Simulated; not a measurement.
Data:

KF:
```
CELL_PARAMETERS angstrom
      0.00000     2.65875     2.65875
      2.65875     0.00000     2.65875
      2.65875     2.65875     0.00000
ATOMIC_POSITIONS crystal
  K  0.00000 0.00000 0.00000
  F  0.50000 0.50000 0.50000
```

This is the r²SCAN-relaxed structure.

Problem. All from plane-wave PAW r²SCAN, unless another level is named. Give the Bader charges.

Solution. K +0.87, F -0.87 e.

Problem. Give the static dielectric constant ε0 (ions relaxed, cell fixed).

Solution. 5.43.

Problem. Predict the electronic dielectric constant ε∞ (DFPT).

Solution. 1.94.

Problem. And the Born charges (a third of the trace)?

Solution. K +1.13, F -1.13 e.

Space group Fm-3m (rock salt). The cell was relaxed with r²SCAN under the symmetry of its start; phonons on a q-mesh show no instability.

Potentials: the later of the program's two PAW sets.
